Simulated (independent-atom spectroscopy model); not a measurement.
# X-ray reflectivity of TiN / Al₂O₃ / MgO

Model calculation of the specular X-ray reflectivity by Parratt recursion with Névot-Croce roughness and Henke factors; no beam divergence or background; θ is the grazing angle of incidence, not 2θ. Photon energy 8047.8 eV; layers from the top.

```csv
layer,density (g/cm³),thickness (nm),roughness of its top (nm)
TiN,5.16,28.7,0.37
Al₂O₃,3.62,10.7,0.9
MgO,3.58,substrate,0.81
```

(θ (°), log₁₀ R): (0.070, -0.01), (0.090, -0.02), (0.110, -0.02), (0.130, -0.02), (0.150, -0.03), (0.170, -0.04), (0.190, -0.04), (0.210, -0.05), (0.230, -0.06), (0.250, -0.07), (0.270, -0.09), (0.290, -0.12), (0.310, -0.19), (0.330, -0.40), (0.350, -0.87), (0.370, -1.01), (0.390, -0.99), (0.410, -1.17), (0.430, -1.50), (0.450, -1.73), (0.470, -1.66), (0.490, -1.61), (0.510, -1.68), (0.530, -1.87), (0.550, -2.13), (0.570, -2.26), (0.590, -2.19), (0.610, -2.12), (0.630, -2.14), (0.650, -2.26), (0.670, -2.46), (0.690, -2.65), (0.710, -2.67), (0.730, -2.59), (0.750, -2.55), (0.770, -2.58), (0.790, -2.69), (0.810, -2.86), (0.830, -3.01), (0.850, -3.03)

The reflectivity stays below one half from 0.33° on. Away from its ends the grid shows 3 minima deeper than 0.02 in log₁₀ R, and log₁₀ R is -3.0 at 0.85°.
